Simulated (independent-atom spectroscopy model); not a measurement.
# Ion backscattering of SrHgGeSe₄

Material: SrHgGeSe₄, density 5.814 g/cm³ (from a cell in the Crystallography Open Database). Simulated ion backscattering from a thin film (Rutherford cross sections with L'Ecuyer screening, mean atomic weights, no energy loss or resonances); ideal resolution, and atoms about as light as the ion give no peak.

Input settings:

```yaml
task: "rbs"
elements: ["Sr", "Hg", "Ge", "Se"]
counts: [1, 1, 1, 4]
density: 5.814   # g/cm^3
ion: "He"
ion_energy: 2.3   # MeV
scattering_angle: 165   # deg
```

Conditions: 2.3 MeV ⁴He ions, scattering angle 165°.

```tsv
energy (keV)	assignment	relative intensity	kinematic factor	cross section (b/sr)
1852	Ge	16.1	0.8050	1.03
1884	Se	72.7	0.8192	1.16
1922	Sr	22.7	0.8355	1.45
2126	Hg	100.0	0.9245	6.39
```

Question: How do the shares of the listed intensity compare with the atomic fractions?

Answer: Hg: 47.3 % of the intensity, 14.3 % of the atoms; Se: 34.4 % of the intensity, 57.1 % of the atoms; Sr: 10.7 % of the intensity, 14.3 % of the atoms; Ge: 7.6 % of the intensity, 14.3 % of the atoms. The Rutherford cross section grows roughly as Z².
